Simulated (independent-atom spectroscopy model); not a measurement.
Simulated for a thin specimen: atoms × partial cross section (first Born approximation, Dirac-Hartree-Slater continuum), single scattering, no white lines or giant resonances. Listed are K, p, d and f edges from 35 to 3200 eV; where a pair is split by more than 0.35 of the window only the lower edge is given, and overlap of windows is ignored. Conditions: 300 keV beam, collection semi-angle 10 mrad, window 50 eV.

**Question.** Every element of the compound shows at least one peak. Which elements are present, and in what ratio?

```
edge (eV)  relative intensity
       66               100.0
      156                25.0
      299                 3.3
      853                 5.8
     2080               0.079
```

In this model the signal per atom, relative to the largest, is 0.801 for the peak at 66, 1.00 for the peak at 156.

**Answer.** YNi₅. Assignments: 66 Ni M2,3, 156 Y M4,5, 299 Y M2,3, 853 Ni L2,3, 2080 Y L3. Intensity over signal per atom gives Ni 100.0/0.801 ≈ 120, Y 25.0/1.00 ≈ 25, in the ratio 5 : 1.
